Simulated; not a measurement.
B₂Ir:
```xyz
6
Lattice="3.0613 0.0000 0.0000 -1.5307 2.6512 0.0000 0.0000 0.0000 7.0207" Properties=species:S:1:pos:R:3 pbc="T T T"
Ir     1.5307     0.8837     5.2655
Ir     0.0000     1.7675     1.7552
B      1.5307     0.8837     3.0916
B      0.0000     1.7675     3.9291
B      0.0000     1.7675     6.6019
B      1.5307     0.8837     0.4188
```

Relaxed with r²SCAN. Special points in fractions of this cell's reciprocal vectors: Γ (0.000, 0.000, 0.000); M (0.500, 0.000, 0.000); K (0.333, 0.333, 0.000); A (0.000, 0.000, 0.500); L (0.500, 0.000, 0.500); H (0.333, 0.333, 0.500).

### Question
List the band energies nearest the Fermi level at these points for the unnamed program at the r²SCAN with spin–orbit coupling level (PAW).

### Answer
In eV from the Fermi level; about four levels below and three above (degenerate sets whole), none deeper than 8.9 eV; points with the same levels are listed once.

```json
[
 {"k": "Γ", "below": "-3.23 -3.23 -2.79 -2.79", "above": "1.39 1.39 1.49 1.49"},
 {"k": "M", "below": "-1.39 -1.39 -0.91 -0.91", "above": "0.05 0.05 0.46 0.46"},
 {"k": "K", "below": "-1.46 -1.46 -1.42 -1.42", "above": "1.36 1.36 1.95 1.95"},
 {"k": "A", "below": "-3.72 -3.72 -3.72 -3.72", "above": "2.36 2.36 2.36 2.36"},
 {"k": "L", "below": "-1.56 -1.56 -1.56 -1.56", "above": "0.21 0.21 0.21 0.21"},
 {"k": "H", "below": "-0.97 -0.97 -0.88 -0.88", "above": "2.09 2.09 2.55 2.55"}
]
```

Space group P6_3/mmc. The start of the workflow was typed in or built on a structure type; neither database checked (COD, Materials Project) lists it. Its standing as an ambient phase is unchecked. Symmetry was held in the r²SCAN relaxation; whether a distortion lowers the energy is not shown. The run is not spin-polarised.

Potentials: the earlier of the program's two PAW sets. The files were generated under PBE; for other functionals the program regenerates the frozen cores, and for LDA and PBEsol the local potential too.
